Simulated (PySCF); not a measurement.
A molecule has these computed properties:

```
Item                                                                                                  Value
-----------------------------------------------------------------------------------------------  ----------
dipole moment (ωB97X/def2-TZVPD, PySCF; gas phase, geometry B3LYP-D3(BJ)/def2-SVP)                   0.64 D
mean static polarisability (PBE/def2-TZVPD, PySCF; gas phase, geometry B3LYP-D3(BJ)/def2-SVP)    74.3 bohr³
mean static polarisability (PBE0/def2-TZVPD, PySCF; gas phase, geometry B3LYP-D3(BJ)/def2-SVP)   73.7 bohr³
mean static polarisability (ωB97X/def2-TZVPD, PySCF; gas phase, geometry B3LYP-D3(BJ)/def2-SVP)  74.1 bohr³
dipole moment (PBE/def2-TZVPD, PySCF; gas phase, geometry B3LYP-D3(BJ)/def2-SVP)                     0.68 D
dipole moment (PBE0/def2-TZVPD, PySCF; gas phase, geometry B3LYP-D3(BJ)/def2-SVP)                    0.47 D
```

Identify it.
(A) CH4Zn (SMILES [CH3][ZnH])
(B) CHI2 (SMILES I[CH]I, multiplicity 2)
(C) C2H5Zn (SMILES C[CH2][Zn], multiplicity 2)
(D) H2Zn+ (SMILES [ZnH2+], charge +1, multiplicity 2)

C, C2H5Zn (SMILES C[CH2][Zn], multiplicity 2). The others differ: CH4Zn (SMILES [CH3][ZnH]) has mean static polarisability 40.3 bohr³ (ωB97X/def2-TZVPD, PySCF; gas phase, geometry PBE0-D3(BJ)/def2-TZVP) and dipole moment 0.49 D (ωB97X/def2-TZVPD, PySCF; gas phase, geometry PBE0-D3(BJ)/def2-TZVP); H2Zn+ (SMILES [ZnH2+], charge +1, multiplicity 2) has mean static polarisability 30.7 bohr³ (PBE/def2-TZVPD, PySCF; gas phase, geometry TPSSh-D3(BJ)/def2-TZVPD) and mean static polarisability 34.5 bohr³ (PBE0/def2-TZVPD, PySCF; gas phase, geometry TPSSh-D3(BJ)/def2-TZVPD); CHI2 (SMILES I[CH]I, multiplicity 2) has dipole moment 0.38 D (PBE/def2-TZVPD, PySCF; gas phase, geometry r2SCAN-D4/def2-SVP) and mean static polarisability 90.0 bohr³ (PBE/def2-TZVPD, PySCF; gas phase, geometry r2SCAN-D4/def2-SVP).
